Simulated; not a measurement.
Given:

Starting cell, Au (hcp, Mg type):

```
CELL_PARAMETERS angstrom
      2.83698     0.00000     0.00000
     -1.41849     2.45690     0.00000
      0.00000     0.00000     4.76197
ATOMIC_POSITIONS crystal
  Au 0.33333 0.66667 0.25000
  Au 0.66667 0.33333 0.75000
```

The atoms are displaced by Q × the pattern below (from a DFPT mode at Γ, largest move 1; Q in Å), at fixed cell. It is one choice among 2 degenerate patterns.

```tsv
atom	x	y	z
Au1	0.000	-1.000	0.000
Au2	0.000	1.000	0.000
```

These are LDA (plane waves to 420 eV, PAW, scalar-relativistic) values and carry that method's errors. k mesh 19×19×10 (Γ-centred), Fermi-Dirac smearing 0.05 eV. Energies are smeared free energies. With partly filled bands, energies and forces of such displacements shift with the k mesh and the smearing. Au was relaxed with its symmetry unable to fall. Spin-orbit coupling is left out, though Au is heavy. The relaxation of Au began in Cmcm and ended in this group. This is one of several known forms of Au; the measured ambient cells at hand have space group No. 225. The zero of ΔE is the undisplaced structure.

The scan covers Q from -0.100 to 0.100 Å in 13 points.

Is the energy the same for displacements of ±0.100 Å, and if not, which side lies higher?

Not even: the negative side lies higher at ±0.100 Å.

Is this a single well or a double well?

A single well with its minimum at or next to zero displacement.

What is the energy change at Q = 0.100 Å?

8.0 meV/cell.

What harmonic wavenumber does the curvature at Q = 0 give?

41 cm⁻¹.

(A displaced cell: forces are minus the slopes of the energy, force constants its curvatures, and phonons follow from these.)
